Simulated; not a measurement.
Relaxed candidate structures of P:

A. Fd-3m, origin choice 1 (No. 227), cF8, diamond type; a = 5.374 Å, b = 5.374 Å, c = 5.374 Å, α = 90.00°, β = 90.00°, γ = 90.00°; P 8a (0.000, 0.000, 0.000)

B. Fd-3m, origin choice 1 (No. 227), cF24; a = b = c = 7.017 Å, α = β = γ = 90.00°; P 8a (0.000, 0.000, 0.000); P 16d (0.625, 0.625, 0.625)

C. Pm-3m (No. 221), cP1, AFLOW prototype A_cP1_221_a (A_h); a = 2.4206 Å, b = 2.4206 Å, c = 2.4206 Å, α = 90.00°, β = 90.00°, γ = 90.00°; P 1b (0.500, 0.500, 0.500)

D. R-3m, hexagonal axes (No. 166), hR12; a = 5.384 Å, b = 5.384 Å, c = 29.222 Å, α = 90.00°, β = 90.00°, γ = 120.00°; P 18h (0.278, 0.139, 0.129); P 18h (0.180, 0.360, 0.026)

Problem. Put the candidates in order of energy per atom, lowest first, for PBEsol (plane waves to 420 eV, PAW, scalar-relativistic).

Solution. C (reference), D (+0.30 eV/atom), A (+0.54 eV/atom), B (+0.81 eV/atom)

The lowest structure calculated, R-3m, hR2, AFLOW prototype A_hR2_166_c (A7, as in As), is not among these; it lies 0.03 eV/atom below the lowest of them. 3 runs with a doubtful electronic state, a coarser numerical grid, an end not at rest or a source that can't be used are left out. 1 generated cell of layers, chains or molecules, poorly bound without dispersion, is left out. Each run could gain symmetry but not lose that of its start, so entries can be saddle points. All of these are generated cells (placed on structure types, drawn at random, substituted or restacked) that were not matched to a known phase here. Energies are at zero temperature and pressure, without zero-point motion. No spin polarisation in the result.
